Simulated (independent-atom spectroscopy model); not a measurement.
Ion backscattering of YbZnPt

Material: YbZnPt, density 12.242 g/cm³ (from a DFT-relaxed cell). Calculated for a thin film: kinematic factor at the mean atomic weight, Rutherford cross section in the laboratory frame with L'Ecuyer screening, area = atoms × cross section. Energy loss, isotope splitting and nuclear resonances are left out, resolution is ideal, and atoms about as light as the ion give no peak.

Input settings:

```yaml
task: "rbs"
elements: ["Yb", "Zn", "Pt"]
counts: [1, 1, 1]
density: 12.242   # g/cm^3
ion: "He"
ion_energy: 2.3   # MeV
scattering_angle: 150   # deg
```

Conditions: 2.3 MeV ⁴He ions, scattering angle 150°.

```csv
energy (keV),assignment,relative intensity,kinematic factor,cross section (b/sr)
1830,Zn,14.9,0.7955,1.00
2110,Yb,80.7,0.9173,5.44
2130,Pt,100.0,0.9263,6.74
```

Question: How do the shares of the listed intensity compare with the atomic fractions?

Answer: Pt: 51.1 % of the intensity, 33.3 % of the atoms; Yb: 41.3 % of the intensity, 33.3 % of the atoms; Zn: 7.6 % of the intensity, 33.3 % of the atoms. The Rutherford cross section grows roughly as Z².
